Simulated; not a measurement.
# ¹⁷O NMR of the central transition in SiP2O7 under strain

Cell: a COD entry, relaxed with PBE at fixed cell and then changed (z compressed by 2 %, ions relaxed).

```
Si P O
1.0
     4.71580    0.00000    0.00000
    -2.35790    4.08400    0.00000
     0.00000    0.00000   11.67866
Si P O
2 4 14
Direct
  0.00000 0.00000 0.01040
  0.00000 0.00000 0.51040
  0.66667 0.33333 0.39243
  0.33333 0.66667 0.89243
  0.66667 0.33333 0.12837
  0.33333 0.66667 0.62837
  0.94747 0.27561 0.09746
  0.67185 0.94747 0.59746
  0.72439 0.67185 0.09746
  0.05253 0.72439 0.59746
  0.32815 0.05253 0.09746
  0.27561 0.32815 0.59746
  0.66667 0.33333 0.26040
  0.33333 0.66667 0.76040
  0.94747 0.27561 0.42334
  0.67185 0.94747 0.92334
  0.72439 0.67185 0.42334
  0.05253 0.72439 0.92334
  0.32815 0.05253 0.42334
  0.27561 0.32815 0.92334
```

Atoms are numbered from 1 in the order listed; like atoms form one site, named after its first atom.

Level of theory: DFT, PBE, plane waves and PAW, scalar-relativistic, 420 eV cutoff, Γ-centred 6×6×2 k-points, Fermi–Dirac smearing 0.02 eV.

¹⁷O has I = 5/2 and Q = -25.58 mb (Pyykkö 2018); at 14.1 T its Larmor frequency is ν₀ = 81.4 MHz. Only the quadrupole interaction is simulated: positions count from each site's isotropic chemical shift, and J coupling is left out, as are shift anisotropy and dipolar coupling, which fast spinning averages.

Problem. Give C_Q, η, the quadrupolar product P_Q = |C_Q|(1 + η²/3)^½, the second-order isotropic shift and the breadth of the pattern (fast magic-angle spinning) for each O site.

Solution. 

| site | first shell | C_Q (MHz) | η | P_Q (MHz) | δ_QIS (ppm) | breadth (kHz) |
| --- | --- | --- | --- | --- | --- | --- |
| O7 | 1 P at 1.52 Å, 1 Si at 1.76 Å, angle 136° | -7.36 | 0.33 | 7.49 | -50.8 | 9.52 |
| O13 | 2 P at 1.54 Å, angle 180° | -9.55 | 0.00 | 9.55 | -82.6 | 14.4 |

δ_QIS = −(ν_Q²/30ν₀²)[I(I+1) − 3/4](1 + η²/3) × 10⁶ ppm with ν_Q = 3|C_Q|/[2I(2I−1)]; it falls as 1/B₀² in ppm, and the breadth as 1/B₀ in kHz.

An axis of threefold or higher order runs through O13, so V_zz lies along it and η is zero. 

At this changed cell the PBE pressure is 8 GPa. The database positions were far from equilibrium, so the relaxed structure may not be the compound's real one.

The relaxation (5 steps) took 31 s of wall time (1.8 min of CPU time) and 0.89 GiB at its peak, on 4 threads of Intel Xeon Platinum 8259CL CPU @ 2.50GHz (Skylake/Cascade Lake) (x86_64; 16 cores open to the job, memory cap 8.0 GiB, no GPU), a shared host with a load of 0.6 a core.
